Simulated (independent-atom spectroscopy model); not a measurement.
Simulated ion backscattering from a thin film (Rutherford cross sections with L'Ecuyer screening, mean atomic weights, no energy loss or resonances); ideal resolution, and atoms about as light as the ion give no peak. Conditions: 0.3 MeV ¹H ions, scattering angle 170°.

Question: Which composition gives this spectrum?

```tsv
energy (keV)	relative intensity
279.3	3.5
283.9	42.0
293.2	100.0
```

In this model the signal per atom, relative to the largest, is 0.139 for the peak at 279.3, 0.210 for the peak at 283.9, 1.00 for the peak at 293.2.

A. Lu₄FeGe₈
B. LuFe₄Ge₂
C. Lu₂FeGe₃
D. LuFe₆Ge₆

Answer: A. Assignments: 279.3 Fe, 283.9 Ge, 293.2 Lu. Intensity over signal per atom gives Fe 3.5/0.139 ≈ 25, Ge 42.0/0.210 ≈ 200, Lu 100.0/1.00 ≈ 100, in the ratio 1 : 8 : 4.
